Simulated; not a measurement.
HfBrN:
```yaml
crystal:
  lattice:
    - [3.56214, 0.00000, 0.00000]
    - [0.00000, 4.10158, 0.00000]
    - [0.00000, 0.00000, 8.78087]
  atoms:
    - { symbol: Hf, position: [0.50000, 0.00000, 0.09815] }
    - { symbol: Hf, position: [0.00000, 0.50000, 0.90185] }
    - { symbol: Br, position: [0.50000, 0.50000, 0.66566] }
    - { symbol: Br, position: [0.00000, 0.00000, 0.33434] }
    - { symbol: N, position: [0.50000, 0.50000, 0.03450] }
    - { symbol: N, position: [0.00000, 0.00000, 0.96550] }
```

Relaxed with r²SCAN+D4.

Task: Give the optical modes at the zone centre with their infrared activity from DFPT, plane-wave PAW r²SCAN+D4.

Result: Transverse frequencies, without the LO–TO term; a row sums one degenerate level.

```
ω (cm⁻¹)  degeneracy  IR ((D/Å)²/amu)     activity  symmetry
--------  ----------  ---------------  -----------  --------
56                 1             0.00  IR-inactive       B3g
60                 1             0.21           IR       B2u
92                 1             0.00  IR-inactive       B2g
99                 1             6.14           IR       B3u
134                1             0.00  IR-inactive       B2g
134                1             0.00  IR-inactive        Ag
151                1             0.00  IR-inactive       B3g
201                1             1.07           IR       B1u
239                1             0.00  IR-inactive        Ag
399                1            69.69           IR       B3u
435                1            92.45           IR       B2u
455                1             0.00  IR-inactive        Ag
589                1             8.32           IR       B1u
632                1             0.00  IR-inactive       B2g
687                1             0.00  IR-inactive       B3g
```

Task: How high does the top mode go among those that the LO–TO term moves?

Result: 607 cm⁻¹ for q along x, 698 cm⁻¹ for q along y, 619 cm⁻¹ for q along z.

Space group Pmmn. The workflow started from a Materials Project entry (that database holds measured and hypothetical structures alike); the Crystallography Open Database files this formula in space group No. 59, but the cells were not matched. Its standing as an ambient phase is unchecked. Symmetry was held in the r²SCAN+D4 relaxation; of distortions, only those at the zone centre were tested. No spin polarisation was allowed. Scalar-relativistic: spin–orbit coupling is off unless named, which matters more the heavier the elements.

Potentials: the later of the program's two PAW sets.
